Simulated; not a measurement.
Input file for the program:

Input:
```yaml
crystal:
  lattice:
    - [2.9978601405, 0.0, 0.0]
    - [-1.4989300703, 2.5962230387, 0.0]
    - [0.0, 0.0, 3.2638202533]
  atoms:
    - { symbol: Al, position: [0.0, 0.0, 0.0] }
    - { symbol: B, position: [0.6666666667, 0.3333333333, 0.5] }
    - { symbol: B, position: [0.3333333333, 0.6666666667, 0.5] }
kpoints:
  mp_grid: { grid: [33, 33, 26] }
hamiltonian:
  xc: pbesol
  pseudopotentials: { kind: paw }
scf:
  occupations: { method: fermi_dirac, width: 0.1 }
elastic: { mode: relaxed_ion, stencil: two_point, amplitude: 0.005, f_tol: 0.0005 }
```

Output (shortened):

```
Pseudopotential: Al, paw, valence charge 3
Pseudopotential: B, paw, valence charge 3
Functional definition: PBEsol
Crystal: 3 atoms, lattice volume = 25.403 Å³
Basis set: ecut = 420 eV, 503 PW (Γ), exchange–correlation on 48×48×48 points (8 copies of the dense FFT grid, shifted against one another)
Bands: 9, of which v1, the nominal top of the filled ones, is band 5 counted from 1 (4 counted from 0)
Symmetry: 24 space group operations
Space group: P6/mmm (ITA 191), of the structure as read, at distance tolerance 2.9e-5 Å
k-points: 1512 of 28314
SCF 1 converged in 8 iterations: F = -830.097818 eV  dr2 = 7.38e-16
Crystal: 3 atoms, lattice volume = 25.276 Å³
Basis set: ecut = 420 eV, 491 PW (Γ), exchange–correlation on 48×48×48 points (8 copies of the dense FFT grid, shifted against one another)
Symmetry: 8 space group operations
k-points: 4046 of 28314
SCF 2 converged in 7 iterations: F = -830.096686 eV  dr2 = 1.73e-14
relax step   1: F+E_penalty+E_count = -830.09668563 eV  Δ(F+E_penalty+E_count) = +0.000e0 eV  max|allowed force component| = 1.956e-2 eV/Å  Δτ_max = 0.0000 Å  (7 SCF iters, accepted)
Crystal: 3 atoms, lattice volume = 25.276 Å³
SCF 3 converged in 6 iterations: F = -830.096693 eV  dr2 = 1.03e-14
relax step   2: F+E_penalty+E_count = -830.09669257 eV  Δ(F+E_penalty+E_count) = -6.941e-6 eV  max|allowed force component| = 1.066e-2 eV/Å  Δτ_max = 0.0002 Å  (6 SCF iters, accepted)
Crystal: 3 atoms, lattice volume = 25.276 Å³
SCF 4 converged in 6 iterations: F = -830.096696 eV  dr2 = 9.17e-15
relax step   3: F+E_penalty+E_count = -830.09669550 eV  Δ(F+E_penalty+E_count) = -2.932e-6 eV  max|allowed force component| = 1.302e-5 eV/Å  Δτ_max = 0.0003 Å  (6 SCF iters, accepted)
Crystal: 3 atoms, lattice volume = 25.276 Å³
SCF 5 converged in 8 iterations: F = -830.096696 eV  dr2 = 8.27e-14
Crystal: 3 atoms, lattice volume = 25.530 Å³
Basis set: ecut = 420 eV, 507 PW (Γ), exchange–correlation on 48×48×48 points (8 copies of the dense FFT grid, shifted against one another)
SCF 6 converged in 7 iterations: F = -830.096665 eV  dr2 = 2.74e-14
relax step   1: F+E_penalty+E_count = -830.09666518 eV  Δ(F+E_penalty+E_count) = +0.000e0 eV  max|allowed force component| = 1.777e-2 eV/Å  Δτ_max = 0.0000 Å  (7 SCF iters, accepted)
Crystal: 3 atoms, lattice volume = 25.530 Å³
SCF 7 converged in 6 iterations: F = -830.096673 eV  dr2 = 4.08e-14
relax step   2: F+E_penalty+E_count = -830.09667347 eV  Δ(F+E_penalty+E_count) = -8.294e-6 eV  max|allowed force component| = 3.509e-4 eV/Å  Δτ_max = 0.0005 Å  (6 SCF iters, accepted)
Crystal: 3 atoms, lattice volume = 25.530 Å³
SCF 8 converged in 8 iterations: F = -830.096673 eV  dr2 = 4.49e-14
Crystal: 3 atoms, lattice volume = 25.276 Å³
SCF 9 converged in 7 iterations: F = -830.096964 eV  dr2 = 4.07e-14
Crystal: 3 atoms, lattice volume = 25.530 Å³
SCF 10 converged in 6 iterations: F = -830.097101 eV  dr2 = 7.52e-15
Crystal: 3 atoms, lattice volume = 25.403 Å³
Basis set: ecut = 420 eV, 499 PW (Γ), exchange–correlation on 48×48×48 points (8 copies of the dense FFT grid, shifted against one another)
Symmetry: 4 space group operations
k-points: 7310 of 28314
SCF 11 converged in 7 iterations: F = -830.097728 eV  dr2 = 1.20e-14
relax step   1: F+E_penalty+E_count = -830.09772818 eV  Δ(F+E_penalty+E_count) = +0.000e0 eV  max|allowed force component| = 2.126e-4 eV/Å  Δτ_max = 0.0000 Å  (7 SCF iters, accepted)
Crystal: 3 atoms, lattice volume = 25.403 Å³
SCF 12 converged in 8 iterations: F = -830.097728 eV  dr2 = 8.86e-14
Crystal: 3 atoms, lattice volume = 25.403 Å³
SCF 13 converged in 7 iterations: F = -830.097728 eV  dr2 = 1.21e-14
relax step   1: F+E_penalty+E_count = -830.09772818 eV  Δ(F+E_penalty+E_count) = +0.000e0 eV  max|allowed force component| = 2.126e-4 eV/Å  Δτ_max = 0.0000 Å  (7 SCF iters, accepted)
Crystal: 3 atoms, lattice volume = 25.403 Å³
SCF 14 converged in 8 iterations: F = -830.097728 eV  dr2 = 8.84e-14
SCF converged after 8 iterations
Free energy (F): -830.097818 eV
Harris-Foulkes:  -830.097818 eV  (|F-HF|=1.14e-13)
Internal energy: -830.085652 eV  (E = F + TS)
E sigma→0 (E₀):  -830.091735 eV
Entropy (-TS):   -0.012166 eV (-4.055 meV/atom)
Fermi energy:    11.857963 eV
--- Per-component energies (eV) ---
  E_band       = 44.370016
  E_kinetic    = 127.550436
  E_local      = -30.802167  (includes V_loc(G=0)·N_el)
  E_nonlocal   = 31.675003
  E_hartree    = 16.951228
  E_xc         = -106.183825
  E_vxc        = -109.069723  (∫ρ·V_xc dr)
  E_paw        = -605.534686  (= ΣΔE_a)
  E_vpaw       = -8.885979  (= ΣTr[D̂ρ^β])
  E_aug_tail   = -0.000010  (compensation charges beyond the density's cutoff)
  E_ewald      = -263.790192
  E_core_change = 0.048561  (= ΣΔE_core)
  E_smearing   = -0.012166  (= −TS)
  E_closure    = 0.000000  (closes the sum)
  Σ components = -830.097818   (vs F -830.097818, Δ=0.00e0)
--- Forces (eV/Å), atoms counted from 1 ---
  atom   1  Al     0.00000000     0.00000000     0.00000000
  atom   2  B      0.00000000     0.00000000     0.00000000
  atom   3  B      0.00000000     0.00000000     0.00000000
  max |Σ_I F_I| component: 2.31e-18 eV/Å
--- Stress (GPa, compression-positive) ---
       -0.027204       0.000000       0.000000
        0.000000      -0.027204       0.000000
        0.000000       0.000000       0.067910
  P = ⅓ Tr σ = 0.0045 GPa (0.045 kbar)
--- Band table (eV; the first three rows and the last of 1512) ---
  k-point 0: bands = ["-3.9761", "6.6382", "10.2587", "10.2587", "11.1781", "15.2391", "15.2391", "18.8618", "20.9993"]
  k-point 1: bands = ["-3.9589", "6.4731", "10.2673", "10.2673", "11.3766", "15.2511", "15.2511", "18.8520", "21.0143"]
  k-point 2: bands = ["-3.9075", "6.0445", "10.2922", "10.2922", "11.9038", "15.2865", "15.2865", "18.8234", "21.0588"]
  k-point 1511: bands = ["3.4985", "3.4985", "3.6834", "6.6025", "6.6025", "10.2442", "20.7973", "22.9873", "22.9873"]
--- Elastic constants: 3 strain directions × 2 members + reference (group order 24) ---
  dense FFT box of the reference and of every strained cell: 24×24×24
  strains applied: 11, 33, 23; error gains …
  C = ∂σ_k/∂η_j (tension-positive GPa; Voigt order 11 22 33 23 13 12):
       571.866     97.817      6.284      0.000      0.000      0.000
        97.817    571.866      6.284      0.000      0.000      0.000
         6.385      6.385    395.748      0.000      0.000      0.000
         0.000      0.000      0.000     45.313      0.000      0.000
         0.000      0.000      0.000      0.000     45.313      0.000
         0.000      0.000      0.000      0.000      0.000    237.024
  reference stress σ⁰ (GPa):      0.027      0.027     -0.068      0.000      0.000      0.000
  moduli (Voigt/Reuss/Hill, GPa): K = 195.61/184.52/190.06   G = 160.80/87.71/124.25   E = 306.06   ν = 0.232
  mechanically stable: yes (min eigenvalue of sym C = 45.31 GPa)
  strain η (Voigt 11):  stress-route row diagonal C_11 = 571.87 GPa, energy-path curvature d²(F+E_count+ΔE)/dδ²/Ω₀ = 571.91 GPa
         δ    σ_11 (GPa)             F (eV)   n_scf  n_hpsi   n_pw
    -5.000e-3      -2.8705        -830.0966955       8  692777    510   relax 3 steps, max|allowed force component| 1.30e-5 eV/Å
     5.000e-3       2.8481        -830.0966735       8  672850    514   relax 2 steps, max|allowed force component| 3.51e-4 eV/Å
  strain η (Voigt 33):  stress-route row diagonal C_33 = 395.75 GPa, energy-path curvature d²(F+E_count+ΔE)/dδ²/Ω₀ = 395.75 GPa
         δ    σ_33 (GPa)             F (eV)   n_scf  n_hpsi   n_pw
    -5.000e-3      -2.0979        -830.0969643       7  253254    510   relax 0 steps, max|allowed force component| 8.10e-17 eV/Å
     5.000e-3       1.8596        -830.0971008       6  234369    516   relax 0 steps, max|allowed force component| 5.78e-17 eV/Å
  strain η (Voigt 23):  stress-route row diagonal C_44 = 45.31 GPa, energy-path curvature d²(F+E_count+ΔE)/dδ²/Ω₀ = 45.32 GPa
         δ    σ_23 (GPa)             F (eV)   n_scf  n_hpsi   n_pw
    -5.000e-3      -0.2266        -830.0977282       8  1250422    513   relax 1 steps, max|allowed force component| 2.13e-4 eV/Å
     5.000e-3       0.2266        -830.0977282       8  1250501    513   relax 1 steps, max|allowed force component| 2.13e-4 eV/Å
```

Cost: roughly 12 core-minutes on shared cores.

Symmetry was held in the PBEsol relaxation; of distortions, only those at the zone centre were tested. As this level gives no gap, shear constants depend on the k-mesh and smearing (Fermi–Dirac, 0.1 eV here).

Potentials: the later of the program's two PAW sets.

The program is a plane-wave DFT code.
